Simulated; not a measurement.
Here is the system:

FeBiO3:
```cif
data_Bi2Fe2O6
_chemical_formula_sum 'Bi2 Fe2 O6'
_space_group_name_H-M_alt 'P 1'
_space_group_IT_number 1
_cell_length_a 5.72032
_cell_length_b 5.72032
_cell_length_c 5.72032
_cell_angle_alpha 117.493
_cell_angle_beta 100.321
_cell_angle_gamma 111.051
loop_
_space_group_symop_operation_xyz
  'x, y, z'
loop_
_atom_site_label
_atom_site_type_symbol
_atom_site_fract_x
_atom_site_fract_y
_atom_site_fract_z
_atom_site_occupancy
Bi1 Bi 0.88209 0.13209 0.75000 1
Fe1 Fe 0.05577 0.55577 0.50000 1
O1 O 0.21882 0.46882 0.75000 1
O2 O 0.71987 0.45528 0.73541 1
O3 O 0.71987 0.98445 0.26459 1
Bi2 Bi 0.38209 0.13209 0.25000 1
Fe2 Fe 0.55577 0.55577 0.00000 1
O4 O 0.71882 0.46882 0.25000 1
O5 O 0.21987 0.45528 0.23541 1
O6 O 0.21987 0.98445 0.76459 1
```
The run is spin-polarised.

This is the PBE-relaxed structure.

### Question
All from PBE in a plane-wave PAW code, unless another level is named. Estimate the magnetic order.

### Answer
antiferromagnetic.

Space group Amm2. The start of the workflow was typed in or built on a structure type; neither database checked (COD, Materials Project) lists it. It is not the phase usual at ambient conditions (space group No. 161). The cell was relaxed with PBE under the symmetry of its start, as lowered by the spin order; its stability against distortions is not shown here. Magnetic state: antiferromagnetic, chosen from 5 collinear starts compared on coarse meshes (ties went to the first, and starts can fall back to one state), not a proven ground state. No Hubbard U is applied. Scalar-relativistic: spin–orbit coupling is off unless named, which matters more the heavier the elements.

Potentials: the later of the program's two PAW sets.
